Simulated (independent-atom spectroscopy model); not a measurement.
**Angle-resolved photoemission from 13 nm MgF₂ on InP**

Simulated: angle-resolved photoelectron peak ratio of a uniform film on a substrate, with effective attenuation lengths from TPP-2M inelastic mean free paths (nominal band gaps) corrected for elastic scattering by the single-scattering albedo, Dirac-Hartree-Slater cross sections, magic-angle geometry in the dipole approximation. Angles are from the surface normal. Film MgF₂ (3.03 g/cm³) on InP (4.81 g/cm³), photon energy 9251.7 eV, peaks Mg 1s (film) and In 2p3/2 (substrate).

Attenuation lengths: 15.7 nm for the film peak in the film, 11.4 nm for the substrate peak in the film and 8.48 nm in the substrate.

The ratio is R = R∞·[1 − exp(−d/(L_f cos θ))]/exp(−d/(L_s cos θ)), with L_f and L_s the first two lengths and R∞ = 0.2436 the ratio of the bulk signals, which holds the third.

```
emission angle (°)  film/substrate ratio
                 0                 0.426
                10                 0.438
                20                 0.477
                30                 0.556
                40                 0.708
                45                 0.836
                50                  1.03
                55                  1.35
```
